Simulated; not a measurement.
### Question
HgF$_{2}$ (fluorite, space group No. 225) is relaxed with plane-wave PAW PBE. What lattice parameters of the conventional cell result?

### Answer
a = 5.644 Å.

### Question
Is it a metal or does it have a gap at this level?

### Answer
A gap of 0.93 eV, direct.

Space group Fm-3m (fluorite). The workflow started from an entry of the Crystallography Open Database (COD). Its standing as an ambient phase is unchecked. The cell was relaxed with PBE under the symmetry of its start; whether a distortion lowers the energy is not shown. Spin–orbit coupling is left out wherever it is not named.

Potentials: the later of the program's two PAW sets.
